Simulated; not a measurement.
Input:

Input:
```yaml
crystal:
  lattice:
    - [-1.9672920698, 1.9672920698, 5.1442648392]
    - [1.9672920698, -1.9672920698, 5.1442648392]
    - [1.9672920698, 1.9672920698, -5.1442648392]
  atoms:
    - { symbol: Ca, position: [0.0, 0.0, 0.0] }
    - { symbol: Co, position: [0.25, 0.75, 0.5] }
    - { symbol: Co, position: [0.75, 0.25, 0.5] }
    - { symbol: Ge, position: [0.3676411061, 0.3676411061, 0.0] }
    - { symbol: Ge, position: [0.6323588939, 0.6323588939, 0.0] }
kpoints:
  mp_grid: { grid: [15, 15, 15] }
  band_path:
    path:
      - [[0.0, 0.0, 0.0], [0.0, 0.0, 0.5], [0.25, 0.25, 0.25], [0.0, 0.5, 0.0], [0.0, 0.0, 0.0], [0.5, 0.5, -0.5], [0.2865620934, 0.7134379066, -0.2865620934]]  # Γ-X-P-N-Γ-M-S
      - [[-0.2865620934, 0.2865620934, 0.2865620934], [0.0, 0.0, 0.0]]  # S_0-Γ
      - [[0.0, 0.0, 0.5], [-0.0731241867, 0.0731241867, 0.5]]  # X-R
      - [[0.5, 0.5, -0.0731241867], [0.5, 0.5, -0.5]]  # G-M
    npoints: 12
hamiltonian:
  xc: r2scan
  pseudopotentials: { kind: paw }
scf:
  n_extra_bands: 10
  convergence: { dr2_threshold: 0.0000000001 }
  occupations: { method: gaussian, width: 0.05 }
checkpoint: { write: metal.run }
output:
  forces: true
  stress: true
  eigenvalues: true
  cutoff_correction: 700 eV
  dos:
    e_range: [-15.0, 12.0]
    de: 0.05
    nscf_kmesh: { grid: [22, 22, 22] }
    projected: { site_lists: { cell: [Ca, Co, Ge] } }
```

Output (shortened):

```
basis.fft_grid_basis auto: the FFT boxes are laid along the combinations [[1, 0, 1], [0, 1, 1], [0, 0, 1]] of the cell's own vectors, 3.935, 3.935 and 5.848 Å …
Pseudopotential: Ca, paw, valence charge 10
Pseudopotential: Co, paw, valence charge 17
Pseudopotential: Ge, paw, valence charge 14
Functional definition: r2SCAN
Crystal: 5 atoms, lattice volume = 79.638 Å³
Basis set: ecut = 500 eV, 2019 PW (Γ), FFT grids on a1+a3, a2+a3, a3, exchange–correlation on 120×120×180 points (64 copies of the dense FFT grid, shifted against one another)
Bands: 46, of which v1, the nominal top of the filled ones, is band 36 counted from 1 (35 counted from 0)
Symmetry: 16 space group operations
Space group: I4/mmm (ITA 139), of the structure as read, at distance tolerance 4.3e-5 Å
k-points: 288 of 3375
SCF iter   1: F=—  HF=-20692.447428 eV  |F-HF|=—  |Δ(HF+E_count)|=         —  Δρ=1.93e-2  dr2=2.46e-1  dr2_τ=8.52e-2  ethr=1.77e-3  ⟨swp⟩=6.6  Hψ=54364  notcnv=0  defer=113
preconditioner: auto → Kerker (q_TF=auto, 2.683 Å⁻¹)
SCF iter   2: F=—  HF=-20692.605675 eV  |F-HF|=—  |Δ(HF+E_count)|=   1.58e-1  Δρ=1.53e-2  dr2=1.16e-1  dr2_τ=9.97e-4  ethr=3.41e-4  ⟨swp⟩=2.3  Hψ=21180  notcnv=0  defer=1181
SCF iter   3: F=—  HF=-20692.594873 eV  |F-HF|=—  |Δ(HF+E_count)|=   1.08e-2  Δρ=8.60e-3  dr2=5.98e-2  dr2_τ=3.02e-4  ethr=1.62e-4  ⟨swp⟩=2.1  Hψ=16894  notcnv=0  defer=1181
SCF iter   4: F=—  HF=-20692.589835 eV  |F-HF|=—  |Δ(HF+E_count)|=   5.04e-3  Δρ=2.50e-3  dr2=9.17e-3  dr2_τ=2.98e-4  ethr=8.31e-5  ⟨swp⟩=2.0  Hψ=13793  notcnv=0  defer=1181
SCF iter   5: F=—  HF=-20692.589044 eV  |F-HF|=—  |Δ(HF+E_count)|=   7.91e-4  Δρ=1.67e-3  dr2=2.35e-3  dr2_τ=2.99e-5  ethr=1.27e-5  ⟨swp⟩=2.4  Hψ=18579  notcnv=0  defer=1181
SCF iter   6: F=—  HF=-20692.588733 eV  |F-HF|=—  |Δ(HF+E_count)|=   3.11e-4  Δρ=6.26e-4  dr2=4.25e-4  dr2_τ=3.98e-6  ethr=3.26e-6  ⟨swp⟩=2.1  Hψ=16957  notcnv=0  defer=1177
SCF iter   7: F=—  HF=-20692.588715 eV  |F-HF|=—  |Δ(HF+E_count)|=   1.84e-5  Δρ=6.96e-4  dr2=3.30e-4  dr2_τ=5.09e-6  ethr=5.91e-7  ⟨swp⟩=1.9  Hψ=14257  notcnv=0  defer=1177
SCF iter   8: F=—  HF=-20692.588695 eV  |F-HF|=—  |Δ(HF+E_count)|=   2.01e-5  Δρ=3.88e-5  dr2=1.27e-6  dr2_τ=9.15e-8  ethr=4.58e-7  ⟨swp⟩=1.8  Hψ=13285  notcnv=0  defer=1177
SCF iter  14: F=-20692.588702 eV  HF=-20692.588702 eV  |F-HF|=7.28e-12  |Δ(HF+E_count)|=  1.46e-11  Δρ=1.41e-7  dr2=1.62e-11  dr2_τ=9.67e-13  ethr=1.00e-12  ⟨swp⟩=9.4  Hψ=53507  notcnv=0
SCF 1 converged in 14 iterations: F = -20692.588702 eV  dr2 = 1.62e-11
NSCF: frozen V_eff on 112 k-points
NSCF: frozen V_eff on 834 k-points
SCF converged after 14 iterations
Free energy (F): -20692.588702 eV
Harris-Foulkes:  -20692.588702 eV  (|F-HF|=7.28e-12)
Internal energy: -20692.586574 eV  (E = F + TS)
E sigma→0 (E₀):  -20692.587638 eV
Entropy (-TS):   -0.002128 eV (-0.426 meV/atom)
Estimated correction to a cutoff of 700 eV: -0.007188 eV
Fermi energy:    12.966856 eV
--- Per-component energies (eV) ---
  E_band       = -987.134341
  E_kinetic    = 1418.246282
  E_local      = -12932.174859  (includes V_loc(G=0)·N_el)
  E_nonlocal   = 1823.018571
  E_hartree    = 5593.241316
  E_xc         = -593.091824
  E_vxc        = -794.100578  (∫ρ·V_xc dr)
  E_paw        = -7984.963012  (= ΣΔE_a)
  E_vpaw       = -1737.782038  (= ΣTr[D̂ρ^β])
  E_aug_tail   = 0.000102  (compensation charges beyond the density's cutoff)
  E_vtau       = 49.176021  (kinetic-family band-sum trace: ∫τ·v_τ [+ j·A + Jᵃ·Aᵃ] dr)
  E_ewald      = -8013.880540
  E_core_change = -2.982609  (= ΣΔE_core)
  E_smearing   = -0.002128  (= −TS)
  E_closure    = 0.000000  (closes the sum)
  Σ components = -20692.588702   (vs F -20692.588702, Δ=0.00e0)
  [band-id]    e_kinetic+e_local+e_nonlocal+2·e_hartree+e_vxc+e_vpaw+e_augmentation_tail+e_vtau = -987.133868   (vs E_band -987.134341, Δ=4.73e-4)
--- Forces (eV/Å), atoms counted from 1 ---
  atom   1  Ca     0.00000000     0.00000000     0.00000000
  atom   2  Co     0.00000000     0.00000000     0.00000000
  atom   3  Co     0.00000000     0.00000000     0.00000000
  atom   4  Ge     0.00000000     0.00000000     0.00704622
  atom   5  Ge     0.00000000     0.00000000    -0.00704622
  max |Σ_I F_I| component: 4.16e-17 eV/Å
--- Stress (GPa, compression-positive) ---
        0.008237       0.000000       0.000000
        0.000000       0.008237       0.000000
        0.000000       0.000000      -0.011021
  P = ⅓ Tr σ = 0.0018 GPa (0.018 kbar)
--- Band table (eV; the first three rows and the last of 288) ---
  k-point 0: bands = ["-85.1963", "-85.1877", "-47.1515", "-47.1515", "-47.0996", "-47.0996", "-46.9150", "-46.9039", "-29.3991", "-11.8359", "-11.8032", "-11.8032", "-11.7667", "-11.7667", "-11.7521", "-11.7515", "-11.7331", "-11.7307", "-11.7155", …
  k-point 1: bands = ["-85.1961", "-85.1879", "-47.1517", "-47.1490", "-47.1021", "-47.0994", "-46.9147", "-46.9041", "-29.3986", "-11.8359", "-11.8035", "-11.8035", "-11.7670", "-11.7665", "-11.7514", "-11.7512", "-11.7326", "-11.7311", "-11.7159", …
  k-point 2: bands = ["-85.1956", "-85.1884", "-47.1525", "-47.1421", "-47.1092", "-47.0988", "-46.9140", "-46.9048", "-29.3974", "-11.8357", "-11.8045", "-11.8042", "-11.7681", "-11.7659", "-11.7502", "-11.7497", "-11.7320", "-11.7312", "-11.7169", …
  k-point 287: bands = ["-85.1962", "-85.1878", "-47.1509", "-47.1509", "-47.1002", "-47.1002", "-46.9149", "-46.9040", "-29.3987", "-11.8402", "-11.8114", "-11.8111", "-11.7585", "-11.7582", "-11.7577", "-11.7455", "-11.7267", "-11.7254", "-11.7213", …
```

Cost: about 5 core-minutes (a rough figure) on shared cores.

The workflow started from a Materials Project entry (that database holds measured and hypothetical structures alike); the Crystallography Open Database copy checked does not list it. Its standing as an ambient phase is unchecked. The r²SCAN relaxation kept the symmetry of its start; whether a distortion lowers the energy is not shown. No spin polarisation was allowed. Spin–orbit coupling is left out wherever it is not named.

Potentials: the later of the program's two PAW sets.

The program is a plane-wave DFT code.
